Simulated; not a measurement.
Input file for the program:

Input:
```yaml
crystal:
  lattice:
    - [0.0, 2.0879262263, 2.0879262263]
    - [2.0879262263, 0.0, 2.0879262263]
    - [2.0879262263, 2.0879262263, 0.0]
  atoms:
    - { symbol: Ta, position: [0.0, 0.0, 0.0] }
kpoints:
  mp_grid: { grid: [17, 17, 17] }
  band_path:
    path:
      - [[0.0, 0.0, 0.0], [0.5, 0.0, 0.5], [0.625, 0.25, 0.625]]  # Γ-X-U
      - [[0.375, 0.375, 0.75], [0.0, 0.0, 0.0], [0.5, 0.5, 0.5], [0.5, 0.25, 0.75], [0.5, 0.0, 0.5]]  # K-Γ-L-W-X
    npoints: 18
basis: { xc_grid: 2 }
hamiltonian:
  xc: pbesol
  pseudopotentials: { paw: { folder: ./paw }, kind: paw }
scf:
  n_extra_bands: 8
  convergence: { dr2_threshold: 0.0000000001 }
  occupations: { method: gaussian, width: 0.1 }
checkpoint: { write: metal.run }
output:
  forces: true
  stress: true
  eigenvalues: true
  cutoff_correction: 700 eV
  dos:
    e_range: [-15.0, 12.0]
    de: 0.05
    nscf_kmesh: { grid: [26, 26, 26] }
    projected: { site_lists: { cell: [Ta] } }
```

Output (shortened):

```
Pseudopotential: Ta, paw, valence charge 13
Functional definition: PBEsol
Crystal: 1 atoms, lattice volume = 18.204 Å³
Basis set: ecut = 420 eV, 339 PW (Γ), exchange–correlation on 40×40×40 points (8 copies of the dense FFT grid, shifted against one another)
Bands: 15, of which v1, the nominal top of the filled ones, is band 7 counted from 1 (6 counted from 0)
Symmetry: 48 space group operations
Space group: Fm-3m (ITA 225), of the structure as read, at distance tolerance 2.6e-5 Å
k-points: 165 of 4913
SCF iter   1: F=—  HF=-9807.296783 eV  |F-HF|=—  |Δ(HF+E_count)|=         —  Δρ=4.60e-2  dr2=3.80e-1  ethr=3.10e-3  ⟨swp⟩=5.3  Hψ=11280  notcnv=0  defer=1
preconditioner: auto → none
SCF iter   2: F=—  HF=-9807.153616 eV  |F-HF|=—  |Δ(HF+E_count)|=   1.43e-1  Δρ=1.73e-2  dr2=3.21e-2  ethr=2.93e-3  ⟨swp⟩=2.0  Hψ=4760  notcnv=0  defer=436
SCF iter   3: F=—  HF=-9807.146684 eV  |F-HF|=—  |Δ(HF+E_count)|=   6.93e-3  Δρ=4.18e-3  dr2=1.23e-3  ethr=2.47e-4  ⟨swp⟩=1.9  Hψ=2416  notcnv=0  defer=436
SCF iter   4: F=—  HF=-9807.146627 eV  |F-HF|=—  |Δ(HF+E_count)|=   5.67e-5  Δρ=2.21e-4  dr2=3.19e-6  ethr=9.47e-6  ⟨swp⟩=1.0  Hψ=2039  notcnv=0  defer=436
SCF iter   5: F=—  HF=-9807.146627 eV  |F-HF|=—  |Δ(HF+E_count)|=   1.30e-7  Δρ=3.71e-5  dr2=2.04e-7  ethr=2.46e-8  ⟨swp⟩=2.0  Hψ=3090  notcnv=0  defer=436
SCF iter   6: F=—  HF=-9807.146626 eV  |F-HF|=—  |Δ(HF+E_count)|=   5.30e-7  Δρ=3.88e-6  dr2=1.48e-9  ethr=1.57e-9  ⟨swp⟩=2.2  Hψ=2513  notcnv=0  defer=436
SCF iter   7: F=-9807.146626 eV  HF=-9807.146626 eV  |F-HF|=0.00e0  |Δ(HF+E_count)|=  7.33e-10  Δρ=3.14e-7  dr2=8.22e-12  ethr=1.00e-12  ⟨swp⟩=8.8  Hψ=10069  notcnv=0
SCF 1 converged in 7 iterations: F = -9807.146626 eV  dr2 = 8.22e-12
NSCF: frozen V_eff on 110 k-points
NSCF: frozen V_eff on 511 k-points
SCF converged after 7 iterations
Free energy (F): -9807.146626 eV
Harris-Foulkes:  -9807.146626 eV  (|F-HF|=0.00e0)
Internal energy: -9807.141161 eV  (E = F + TS)
E sigma→0 (E₀):  -9807.143894 eV
Entropy (-TS):   -0.005465 eV (-5.465 meV/atom)
Estimated correction to a cutoff of 700 eV: -0.000874 eV
Fermi energy:    18.491460 eV
--- Per-component energies (eV) ---
  E_band       = -109.909552
  E_kinetic    = 392.940390
  E_local      = -555.574671  (includes V_loc(G=0)·N_el)
  E_nonlocal   = -8.637619
  E_hartree    = 199.773842
  E_xc         = -318.631090
  E_vxc        = -233.222768  (∫ρ·V_xc dr)
  E_paw        = -8181.277566  (= ΣΔE_a)
  E_vpaw       = -104.962603  (= ΣTr[D̂ρ^β])
  E_aug_tail   = 0.000101  (compensation charges beyond the density's cutoff)
  E_ewald      = -1335.948261
  E_core_change = 0.213713  (= ΣΔE_core)
  E_smearing   = -0.005465  (= −TS)
  E_closure    =  0.000000  (closes the sum)
  Σ components = -9807.146626   (vs F -9807.146626, Δ=0.00e0)
  [band-id]    e_kinetic+e_local+e_nonlocal+2·e_hartree+e_vxc+e_vpaw+e_augmentation_tail = -109.909486   (vs E_band -109.909552, Δ=6.64e-5)
--- Forces (eV/Å), atoms counted from 1 ---
  atom   1  Ta     0.00000000     0.00000000     0.00000000
  max |Σ_I F_I| component: 0.0 eV/Å
--- Stress (GPa, compression-positive) ---
       -0.000058       0.000000       0.000000
        0.000000      -0.000058       0.000000
        0.000000       0.000000      -0.000058
  P = ⅓ Tr σ = -0.0001 GPa (-0.001 kbar)
--- Band table (eV; the first three rows and the last of 165) ---
  k-point 0: bands = ["-48.9867", "-14.9252", "-14.9252", "-14.9252", "10.2220", "18.9109", "18.9109", "18.9109", "22.0338", "22.0338", "30.7010", "35.5694", "35.5694", "35.5694", "39.4088"]
  k-point 1: bands = ["-48.9833", "-14.9667", "-14.9304", "-14.9304", "10.3666", "18.7839", "18.9802", "18.9802", "21.9629", "21.9629", "31.0032", "34.9031", "35.8470", "35.8470", "40.2715"]
  k-point 2: bands = ["-48.9735", "-15.0841", "-14.9452", "-14.9452", "10.7838", "18.4612", "19.1570", "19.1570", "21.8086", "21.8086", "31.7854", "33.7578", "36.6446", "36.6446", "41.9297"]
  k-point 164: bands = ["-48.8513", "-15.7070", "-15.6363", "-15.3424", "15.6133", "17.0556", "17.4755", "20.5918", "25.0843", "28.0039", "29.4237", "29.4836", "33.7699", "41.2583", "41.7159"]
```

Cost: very roughly 12 core-seconds on shared cores.

The first step of the workflow began from a Materials Project structure, measured or hypothetical; the Crystallography Open Database files this formula in space group No. 225, but the cells were not matched. It is not the phase usual at ambient conditions (space group No. 229). The cell was relaxed with PBEsol under the symmetry of its start. At this level the phase is mechanically unstable. No spin polarisation was allowed. Spin–orbit coupling is left out wherever it is not named.

Potentials: the earlier of the program's two PAW sets. The files were generated under PBE; for other functionals the program regenerates the frozen cores, and for LDA and PBEsol the local potential too.

The program is a plane-wave DFT code.
